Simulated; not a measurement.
# Profile along the Mo–N line in Mo2N (anti-anatase)

Mo₂N (anti-anatase)

```cif
data_Mo4N2
_chemical_formula_sum 'Mo4 N2'
_space_group_name_H-M_alt 'P 1'
_space_group_IT_number 1
_cell_length_a 4.97528
_cell_length_b 4.97528
_cell_length_c 4.97528
_cell_angle_alpha 129.365
_cell_angle_beta 129.365
_cell_angle_gamma 74.423
loop_
_space_group_symop_operation_xyz
  'x, y, z'
loop_
_atom_site_label
_atom_site_type_symbol
_atom_site_fract_x
_atom_site_fract_y
_atom_site_fract_z
_atom_site_occupancy
Mo1 Mo 0.98639 0.48639 0.50000 1
Mo2 Mo 0.23639 0.23639 0.00000 1
Mo3 Mo 0.76361 0.76361 0.00000 1
Mo4 Mo 0.51361 0.01361 0.50000 1
N1 N 0.25000 0.75000 0.50000 1
N2 N 0.50000 0.50000 0.00000 1
```

Fields along a shortest Mo–N line of a (100) plane (2.09 Å), from Mo to N, interpolated on the slice's grid (step about 0.3 Å). Computed with r2SCAN (plane waves to 500 eV, PAW, scalar-relativistic). k mesh 15×15×15. Inside the PAW spheres the values are not all-electron values, and peaks at nuclei hang on which shells count as valence. Mo2N is run without spin polarisation. Mo2N was relaxed with its symmetry unable to fall.

```json
[
 {"distance from Mo (Å)": "0.00", "valence electron density (e/Å³)": "6.20", "electron localisation function": "x"},
 {"distance from Mo (Å)": "0.21", "valence electron density (e/Å³)": "6.48", "electron localisation function": "x"},
 {"distance from Mo (Å)": "0.42", "valence electron density (e/Å³)": "5.75", "electron localisation function": "0.68"},
 {"distance from Mo (Å)": "0.63", "valence electron density (e/Å³)": "3.39", "electron localisation function": "0.67"},
 {"distance from Mo (Å)": "0.84", "valence electron density (e/Å³)": "1.34", "electron localisation function": "0.35"},
 {"distance from Mo (Å)": "1.04", "valence electron density (e/Å³)": "0.72", "electron localisation function": "0.23"},
 {"distance from Mo (Å)": "1.25", "valence electron density (e/Å³)": "0.86", "electron localisation function": "0.55"},
 {"distance from Mo (Å)": "1.46", "valence electron density (e/Å³)": "1.57", "electron localisation function": "0.79"},
 {"distance from Mo (Å)": "1.67", "valence electron density (e/Å³)": "2.83", "electron localisation function": "0.66"},
 {"distance from Mo (Å)": "1.88", "valence electron density (e/Å³)": "3.50", "electron localisation function": "x"},
 {"distance from Mo (Å)": "2.09", "valence electron density (e/Å³)": "3.52", "electron localisation function": "x"}
]
```

x: too close to a nucleus for the ELF to mean much.

Density on the Mo–N line (2.09 Å) at its density minimum, 1.1 Å from Mo: 0.71 e/Å³. ELF at that point: 0.3.
